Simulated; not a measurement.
The relaxed structure here is a generated cell of TiB2: the first start was made by placing the elements on the sites of a structure type, and the end was not matched to a known phase here, so it may be hypothetical. Known forms of TiB2 include space group No. 191.

A relaxed structure of TiB2. Computed with r2SCAN (plane waves to 500 eV, PAW, scalar-relativistic).

```cif
data_B4Ti2
_chemical_formula_sum 'Ti2 B4'
_space_group_name_H-M_alt 'P 1'
_space_group_IT_number 1
_cell_length_a 7.37718
_cell_length_b 7.06581
_cell_length_c 3.01979
_cell_angle_alpha 83.782
_cell_angle_beta 72.205
_cell_angle_gamma 24.012
loop_
_space_group_symop_operation_xyz
  'x, y, z'
loop_
_atom_site_label
_atom_site_type_symbol
_atom_site_fract_x
_atom_site_fract_y
_atom_site_fract_z
_atom_site_occupancy
Ti1 Ti 0.01778 0.01778 0.98222 1
Ti2 Ti 0.24707 0.24707 0.75293 1
B1 B 0.79697 0.46225 0.53775 1
B2 B 0.46225 0.79697 0.20303 1
B3 B 0.69356 0.03038 0.96962 1
B4 B 0.03038 0.69356 0.30644 1
```

Question: Determine the symmetry and give the standard cell with its independent sites.

Answer: Space group Fmm2 (No. 42); a = 3.0404 Å, b = 5.2185 Å, c = 13.8007 Å, α = β = γ = 90.00°

```json
[
 {"atom": "Ti", "site": "4a", "symmetry": "mm2", "x": "0.0000", "y": "0.0000", "z": "0.9822"},
 {"atom": "Ti", "site": "4a", "symmetry": "mm2", "x": "0.0000", "y": "0.0000", "z": "0.7529"},
 {"atom": "B", "site": "8c", "symmetry": "m..", "x": "0.0000", "y": "0.1674", "z": "0.3704"},
 {"atom": "B", "site": "8c", "symmetry": "m..", "x": "0.0000", "y": "0.1684", "z": "0.1380"}
]
```

Question: Give the shortest distances between elements (the closest pairs, up to four, under 3.6 Å).

Answer: B–B 1.74 Å; B–Ti 2.32 Å; Ti–Ti 3.02 Å.

| Item | Result |
|---|---|
| Volume per atom | 9.12 Å³ |
| Band gap | zero (metallic) |
| Density of states at the Fermi level | about 0.24 states/eV/atom (0.05 eV Fermi–Dirac broadening, 14×14×14 k-mesh) |

No spin polarisation in the result.

The run could not lose the symmetry of its start, so the end can be a saddle point.
